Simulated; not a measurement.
According to plane-wave PAW r²SCAN, Nd$_{2}$HgS$_{4}$ in the spinel structure (Fd-3m) relaxes to a = 11.542 Å. Nd has 6 nearest neighbours from 2.82 Å (octahedral); Hg has 4 nearest neighbours from 2.62 Å (tetrahedral).

The Kohn–Sham gap is 0.83 eV (smallest direct gap 0.84 eV). The valence maximum lies at L and the conduction minimum at Γ. The electron mass is 0.17 mₑ (isotropic). The magnetic state found is ferromagnetic.

Bader charges are Nd +1.86, Hg +0.69, S -1.10 e.

The start of the workflow was typed in or built on a structure type; neither database checked (COD, Materials Project) lists it. Its standing as an ambient phase is unchecked. Symmetry was held in the r²SCAN relaxation; its stability against distortions is not shown here. Spin order of the final state: ferromagnetic, chosen from 2 collinear starts compared on coarse meshes (ties went to the first, and starts can fall back to one state), not a proven ground state. Caveat: open 4f shells can settle in a state that is not the lowest. Other orbital occupations within this spin state were not tried. No Hubbard U is applied. Spin–orbit coupling is left out wherever it is not named.

Potentials: the later of the program's two PAW sets.
